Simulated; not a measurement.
Here is the system:

ReC:
```cif
data_CRe
_chemical_formula_sum 'Re1 C1'
_space_group_name_H-M_alt 'P 1'
_space_group_IT_number 1
_cell_length_a 3.04836
_cell_length_b 3.04836
_cell_length_c 3.04836
_cell_angle_alpha 60.000
_cell_angle_beta 60.000
_cell_angle_gamma 60.000
loop_
_space_group_symop_operation_xyz
  'x, y, z'
loop_
_atom_site_label
_atom_site_type_symbol
_atom_site_fract_x
_atom_site_fract_y
_atom_site_fract_z
_atom_site_occupancy
Re1 Re 0.00000 0.00000 0.00000 1
C1 C 0.50000 0.50000 0.50000 1
```

This is the PBEsol-relaxed structure.

Problem. All from PBEsol (plane waves, PAW), unless another level is named. Predict the electronic character.

Solution. metallic (no gap).

Problem. And the density of states at the Fermi level?

Solution. 1.0 states/eV per atom (mean over ±0.08 eV).

Problem. What about the formation energy from the elements (no fitted shifts)?

Solution. 848 meV/atom.

Problem. Give the gap with spin–orbit coupling.

Solution. none (metallic).

Space group Fm-3m (rock salt). The start of the workflow was typed in or built on a structure type; neither database checked (COD, Materials Project) lists it. Whether it is the stable phase at ambient conditions was not checked. The cell was relaxed with PBEsol under the symmetry of its start. At this level the phase is mechanically unstable. No spin polarisation was allowed. Its formation energy is positive at this level, so the cell may be metastable or incomplete. The references are the lowest solids computed at this level, not always the standard phases. Scalar-relativistic: spin–orbit coupling is off unless named, which matters more the heavier the elements.

Potentials: the earlier of the program's two PAW sets. The files were generated under PBE; for other functionals the program regenerates the frozen cores, and for LDA and PBEsol the local potential too.
